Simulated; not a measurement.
NbIr:
```cif
data_IrNb
_chemical_formula_sum 'Ir1 Nb1'
_space_group_name_H-M_alt 'P 1'
_space_group_IT_number 1
_cell_length_a 3.68650
_cell_length_b 3.68650
_cell_length_c 3.68650
_cell_angle_alpha 60.000
_cell_angle_beta 60.000
_cell_angle_gamma 60.000
loop_
_space_group_symop_operation_xyz
  'x, y, z'
loop_
_atom_site_label
_atom_site_type_symbol
_atom_site_fract_x
_atom_site_fract_y
_atom_site_fract_z
_atom_site_occupancy
Ir1 Ir 0.00000 0.00000 0.00000 1
Nb1 Nb 0.50000 0.50000 0.50000 1
```

This is the PBEsol-relaxed structure.

Question: All from the unnamed program at the PBEsol level (PAW), unless another level is named. Predict the highest zone-centre frequency.

Answer: 128 cm⁻¹.

Question: Next, the bulk modulus (Birch–Murnaghan fit)?

Answer: 220 GPa.

Space group Fm-3m (rock salt). The start of the workflow was typed in or built on a structure type; neither database checked (COD, Materials Project) lists it. COD files the formula under space group No. 123, so this cell is another polymorph or a model. Its standing as an ambient phase is unchecked. The PBEsol relaxation kept the symmetry of its start. At this level the phase is mechanically unstable. The run is not spin-polarised. As this level gives no gap, phonon frequencies hold no LO–TO term and depend on the k-mesh and smearing (Fermi–Dirac, 0.1 eV here). Scalar-relativistic: spin–orbit coupling is off unless named, which matters more the heavier the elements.

Potentials: the earlier of the program's two PAW sets. The files were generated under PBE; for other functionals the program regenerates the frozen cores, and for LDA and PBEsol the local potential too.
